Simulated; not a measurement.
Rb:
```xyz
1
Lattice="-2.7863 2.7863 2.7863 2.7863 -2.7863 2.7863 2.7863 2.7863 -2.7863" Properties=species:S:1:pos:R:3 pbc="T T T"
Rb     0.0000     0.0000     0.0000
```

Relaxed with PBEsol. Special points in fractions of this cell's reciprocal vectors: Γ (0.000, 0.000, 0.000); H (0.500, -0.500, 0.500); N (0.000, 0.000, 0.500); P (0.250, 0.250, 0.250).

List the band energies nearest the Fermi level at these points for DFT-PBEsol with PAW potentials.

In eV from the Fermi level; about four levels below and three above (degenerate sets whole), none deeper than 8.9 eV; points with the same levels are listed once.

```tsv
k	below	above
Γ	-2.05	3.72 3.72 3.72
H	–	1.23 1.23 3.37 3.37 3.37
N	–	0.22 0.81 2.59
P	–	1.31 1.31 1.31
```

Space group Im-3m (bcc (W type)). The cell was relaxed with PBEsol under the symmetry of its start. Spin–orbit coupling is left out wherever it is not named.

Potentials: the earlier of the program's two PAW sets. The files were generated under PBE; for other functionals the program regenerates the frozen cores, and for LDA and PBEsol the local potential too.
